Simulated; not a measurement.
Input file for the program:

Input:
```yaml
crystal:
  lattice:
    - [5.4797866855, 0.0, 0.0]
    - [0.0, 5.5682403686, 0.0]
    - [0.0, 0.0, 7.8910236633]
  atoms:
    - { symbol: Pd, position: [0.5, 0.0, 0.5] }
    - { symbol: Pd, position: [0.0, 0.0, 0.0] }
    - { symbol: Pd, position: [0.0, 0.5, 0.5] }
    - { symbol: Pd, position: [0.5, 0.5, 0.0] }
    - { symbol: S, position: [0.6048407236, 0.1106460245, 0.0786314495] }
    - { symbol: S, position: [0.3951592764, 0.8893539755, 0.9213685505] }
    - { symbol: S, position: [0.8951592764, 0.8893539755, 0.5786314495] }
    - { symbol: S, position: [0.1048407236, 0.1106460245, 0.4213685505] }
    - { symbol: S, position: [0.1048407236, 0.3893539755, 0.9213685505] }
    - { symbol: S, position: [0.8951592764, 0.6106460245, 0.0786314495] }
    - { symbol: S, position: [0.3951592764, 0.6106460245, 0.4213685505] }
    - { symbol: S, position: [0.6048407236, 0.3893539755, 0.5786314495] }
kpoints:
  mp_grid: { grid: [5, 5, 4] }
  band_path:
    path:
      - [[0.0, 0.0, 0.0], [0.5, 0.0, 0.0], [0.5, 0.5, 0.0], [0.0, 0.5, 0.0], [0.0, 0.0, 0.0], [0.0, 0.0, 0.5], [0.5, 0.0, 0.5], [0.5, 0.5, 0.5], [0.0, 0.5, 0.5], [0.0, 0.0, 0.5]]  # Γ-X-S-Y-Γ-Z-U-R-T-Z
      - [[0.5, 0.0, 0.0], [0.5, 0.0, 0.5]]  # X-U
      - [[0.0, 0.5, 0.0], [0.0, 0.5, 0.5]]  # Y-T
      - [[0.5, 0.5, 0.0], [0.5, 0.5, 0.5]]  # S-R
      - [VBM, CBM]
    npoints: 9
hamiltonian:
  xc: r2scan
  pseudopotentials: { kind: paw }
scf:
  n_extra_bands: 24
  convergence: { dr2_threshold: 0.0000000001 }
  occupations: { method: fixed }
checkpoint: { write: static.run }
output:
  forces: true
  stress: true
  eigenvalues: true
  cutoff_correction: 700 eV
  dos:
    e_range: [-15.0, 12.0]
    de: 0.05
    nscf_kmesh: { grid: [8, 8, 6] }
    projected: { site_lists: { cell: [Pd, S] } }
```

Output (shortened):

```
Pseudopotential: Pd, paw, valence charge 18
Pseudopotential: S, paw, valence charge 6
Functional definition: r2SCAN
Crystal: 12 atoms, lattice volume = 240.777 Å³
Basis set: ecut = 500 eV, 6147 PW (Γ), exchange–correlation on 160×180×240 points (64 copies of the dense FFT grid, shifted against one another)
Bands: 84, of which v1, the nominal top of the filled ones, is band 60 counted from 1 (59 counted from 0)
Symmetry: 8 space group operations
Space group: Pbca (ITA 61), of the structure as read, at distance tolerance 6.2e-5 Å
k-points: 27 of 100
SCF iter   1: F=—  HF=-35193.571892 eV  |F-HF|=—  |Δ(HF+E_count)|=         —  Δρ=9.48e-3  dr2=1.25e-1  dr2_τ=2.00e-1  ethr=1.77e-3  ⟨swp⟩=5.0  Hψ=7892  notcnv=0  defer=574
preconditioner: auto → Resta (q_TF=auto, 2.429 Å⁻¹)
SCF iter   2: F=—  HF=-35193.664170 eV  |F-HF|=—  |Δ(HF+E_count)|=   9.23e-2  Δρ=5.53e-3  dr2=3.01e-2  dr2_τ=2.55e-3  ethr=1.04e-4  ⟨swp⟩=3.0  Hψ=3959  notcnv=0  defer=591
SCF iter   3: F=—  HF=-35193.660721 eV  |F-HF|=—  |Δ(HF+E_count)|=   3.45e-3  Δρ=2.18e-3  dr2=9.67e-3  dr2_τ=1.00e-3  ethr=2.51e-5  ⟨swp⟩=2.0  Hψ=3391  notcnv=0  defer=593
SCF iter   4: F=—  HF=-35193.659780 eV  |F-HF|=—  |Δ(HF+E_count)|=   9.41e-4  Δρ=3.93e-4  dr2=2.86e-4  dr2_τ=1.19e-5  ethr=8.06e-6  ⟨swp⟩=2.0  Hψ=2785  notcnv=0  defer=594
SCF iter   5: F=—  HF=-35193.659848 eV  |F-HF|=—  |Δ(HF+E_count)|=   6.76e-5  Δρ=1.17e-4  dr2=2.67e-5  dr2_τ=2.04e-6  ethr=2.39e-7  ⟨swp⟩=2.0  Hψ=3152  notcnv=0  defer=444
SCF iter   6: F=—  HF=-35193.659854 eV  |F-HF|=—  |Δ(HF+E_count)|=   6.18e-6  Δρ=2.76e-5  dr2=1.47e-6  dr2_τ=9.04e-8  ethr=2.22e-8  ⟨swp⟩=2.8  Hψ=3286  notcnv=0  defer=444
SCF iter   7: F=—  HF=-35193.659704 eV  |F-HF|=—  |Δ(HF+E_count)|=   1.50e-4  Δρ=4.99e-6  dr2=5.74e-8  dr2_τ=4.33e-9  ethr=1.22e-9  ⟨swp⟩=2.0  Hψ=3008  notcnv=0  defer=444
SCF iter   8: F=—  HF=-35193.659704 eV  |F-HF|=—  |Δ(HF+E_count)|=   3.76e-8  Δρ=9.80e-7  dr2=2.69e-9  dr2_τ=1.32e-10  ethr=4.78e-11  ⟨swp⟩=2.0  Hψ=3012  notcnv=0  defer=444
SCF iter   9: F=-35193.659704 eV  HF=-35193.659704 eV  |F-HF|=7.28e-12  |Δ(HF+E_count)|=  9.60e-10  Δρ=1.22e-7  dr2=3.71e-11  dr2_τ=5.05e-12  ethr=1.00e-12  ⟨swp⟩=12.2  Hψ=14662  notcnv=0
SCF 1 converged in 9 iterations: F = -35193.659704 eV  dr2 = 3.71e-11
NSCF: frozen V_eff on 64 k-points
NSCF: frozen V_eff on 64 k-points
NSCF: frozen V_eff on 64 k-points
NSCF: frozen V_eff on 64 k-points
NSCF: frozen V_eff on 10 k-points
NSCF: frozen V_eff on 8 k-points
NSCF: frozen V_eff on 18 k-points
NSCF: frozen V_eff on 12 k-points
NSCF: frozen V_eff on 24 k-points
NSCF: frozen V_eff on 17 k-points
NSCF: frozen V_eff on 7 k-points
NSCF: frozen V_eff on 17 k-points
NSCF: frozen V_eff on 7 k-points
NSCF: frozen V_eff on 23 k-points
NSCF: frozen V_eff on 5 k-points
NSCF: frozen V_eff on 122 k-points
NSCF: frozen V_eff on 100 k-points
SCF converged after 9 iterations
Free energy (F): -35193.659704 eV
Harris-Foulkes:  -35193.659704 eV  (|F-HF|=7.28e-12)
Internal energy: -35193.659704 eV  (E = F + TS)
E sigma→0 (E₀):  -35193.659704 eV
Estimated correction to a cutoff of 700 eV: -0.026886 eV
Fermi energy:    8.795116 eV
--- Per-component energies (eV) ---
  E_band       = -1413.379955
  E_kinetic    = 2909.549758
  E_local      = -13274.645461  (includes V_loc(G=0)·N_el)
  E_nonlocal   = 1095.476576
  E_hartree    = 5432.223117
  E_xc         = -1371.440752
  E_vxc        = -1684.005167  (∫ρ·V_xc dr)
  E_paw        = -19962.720862  (= ΣΔE_a)
  E_vpaw       = -1429.550351  (= ΣTr[D̂ρ^β])
  E_aug_tail   = 0.000442  (compensation charges beyond the density's cutoff)
  E_vtau       = 105.347879  (kinetic-family band-sum trace: ∫τ·v_τ [+ j·A + Jᵃ·Aᵃ] dr)
  E_ewald      = -10019.416041
  E_core_change = -2.686480  (= ΣΔE_core)
  E_smearing   =  0.000000  (= −TS)
  E_closure    = 0.000000  (closes the sum)
  Σ components = -35193.659704   (vs F -35193.659704, Δ=0.00e0)
  [band-id]    e_kinetic+e_local+e_nonlocal+2·e_hartree+e_vxc+e_vpaw+e_augmentation_tail+e_vtau = -1413.380091   (vs E_band -1413.379955, Δ=-1.36e-4)
--- Forces (eV/Å), atoms counted from 1 ---
  atom   1  Pd     0.00000000     0.00000000     0.00000000
  atom   2  Pd     0.00000000     0.00000000     0.00000000
  atom   3  Pd     0.00000000     0.00000000     0.00000000
  atom   4  Pd     0.00000000     0.00000000     0.00000000
  atom   5  S     -0.00023432     0.00004811    -0.00063336
  atom   6  S      0.00023432    -0.00004811     0.00063336
  atom   7  S      0.00023432    -0.00004811    -0.00063336
  atom   8  S     -0.00023432     0.00004811     0.00063336
  atom   9  S     -0.00023432    -0.00004811     0.00063336
  atom  10  S      0.00023432     0.00004811    -0.00063336
  atom  11  S      0.00023432     0.00004811     0.00063336
  atom  12  S     -0.00023432    -0.00004811    -0.00063336
  max |Σ_I F_I| component: 6.94e-18 eV/Å
--- Stress (GPa, compression-positive) ---
        0.001990       0.000000       0.000000
        0.000000       0.003287       0.000000
        0.000000       0.000000      -0.002976
  P = ⅓ Tr σ = 0.0008 GPa (0.008 kbar)
--- Band table (eV; the first three rows and the last of 27) ---
  k-point 0: bands = ["-78.5661", "-78.5661", "-78.5659", "-78.5659", "-43.7531", "-43.7531", "-43.7494", "-43.7494", "-43.7197", "-43.7197", "-43.7159", "-43.7158", "-42.9269", "-42.9267", "-42.9262", "-42.9262", "-8.3260", "-8.1140", "-7.3879", "-7.3739", …
  k-point 1: bands = ["-78.5661", "-78.5661", "-78.5659", "-78.5659", "-43.7531", "-43.7530", "-43.7494", "-43.7494", "-43.7197", "-43.7197", "-43.7158", "-43.7158", "-42.9269", "-42.9268", "-42.9262", "-42.9262", "-8.2965", "-8.1467", "-7.3855", "-7.3756", …
  k-point 2: bands = ["-78.5661", "-78.5661", "-78.5659", "-78.5659", "-43.7531", "-43.7531", "-43.7494", "-43.7494", "-43.7197", "-43.7197", "-43.7158", "-43.7158", "-42.9268", "-42.9268", "-42.9262", "-42.9262", "-8.2232", "-8.2232", "-7.3803", "-7.3803", …
  k-point 26: bands = ["-78.5660", "-78.5660", "-78.5660", "-78.5660", "-43.7516", "-43.7516", "-43.7512", "-43.7512", "-43.7179", "-43.7179", "-43.7175", "-43.7175", "-42.9265", "-42.9265", "-42.9265", "-42.9265", "-7.6115", "-7.6115", "-7.5148", "-7.5148", …
```

Cost: around 13 core-minutes (rough) on shared cores.

The first step of the workflow began from a Materials Project structure, measured or hypothetical; the Crystallography Open Database files this formula in space group No. 61, but the cells were not matched. Whether it is the stable phase at ambient conditions was not checked. Symmetry was held in the r²SCAN relaxation; its stability against distortions is not shown here. No spin polarisation was allowed. A crystal of weakly bound layers computed without a dispersion correction: the cell and the soft elastic constants depend strongly on that. Scalar-relativistic: spin–orbit coupling is off unless named, which matters more the heavier the elements.

Potentials: the later of the program's two PAW sets.

The program is a plane-wave DFT code.
